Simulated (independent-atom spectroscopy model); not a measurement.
**SmS₂: microprobe k-ratios**

Material: SmS₂, density 5.561 g/cm³ (from a DFT-relaxed cell). k-ratios are calculated against notional pure-element standards by Monte Carlo with 8000 tracks; absorption is included, secondary fluorescence is not, and H to Be give no line.

Beam 20 keV at normal incidence, take-off angle 40°.

| line | mass share (%) | k-ratio | k / mass fraction | escaping fraction | mean depth (nm) |
| --- | --- | --- | --- | --- | --- |
| Sm Lα | 70.1 | 0.634 | 0.90 | 0.91 | 420 |
| S Kα | 29.9 | 0.216 | 0.72 | 0.55 | 500 |

Run: 0.94 s of CPU time on 1 thread of Intel(R) Xeon(R) Processor @ 2.60GHz (shared host), peak memory 0.87 GiB. The time includes the standards where they had not yet been cached.
